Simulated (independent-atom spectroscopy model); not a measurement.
Model calculation of the specular X-ray reflectivity by Parratt recursion with Névot-Croce roughness and Henke factors; no beam divergence or background; θ is the grazing angle of incidence, not 2θ. Photon energy 17479.3 eV (λ = 0.7093 Å).

Question: A film of ZrN lies on Si (density 2.33 g/cm³, roughness 0.95 nm). What thickness, density and surface roughness give this curve?

(θ (°), log₁₀ R): (0.070, -0.01), (0.090, -0.01), (0.110, -0.01), (0.130, -0.03), (0.150, -0.11), (0.170, -0.90), (0.190, -1.24), (0.210, -1.17), (0.230, -1.84), (0.250, -2.40), (0.270, -1.91), (0.290, -2.03), (0.310, -2.63), (0.330, -3.05), (0.350, -2.60), (0.370, -2.61), (0.390, -3.01), (0.410, -3.61), (0.430, -3.29), (0.450, -3.14), (0.470, -3.34), (0.490, -3.85), (0.510, -3.97), (0.530, -3.71), (0.550, -3.74), (0.570, -4.04), (0.590, -4.43), (0.610, -4.32), (0.630, -4.21), (0.650, -4.34), (0.670, -4.67), (0.690, -4.87), (0.710, -4.75), (0.730, -4.75), (0.750, -4.94), (0.770, -5.22), (0.790, -5.29), (0.810, -5.24), (0.830, -5.31), (0.850, -5.52)

Answer: The curve was made with thickness 21.3 nm, density 6.13 g/cm³ and roughness 0.67 nm. In a fit the fringe spacing fixes the thickness, the fringe contrast, and the critical angle where the film's is the higher one, the density, and the decay at high angle the roughness. Three successive clear minima on this grid, from 0.59° to 0.79°, give λ/(2Δsin θ) ≈ 20 nm without a refraction correction.
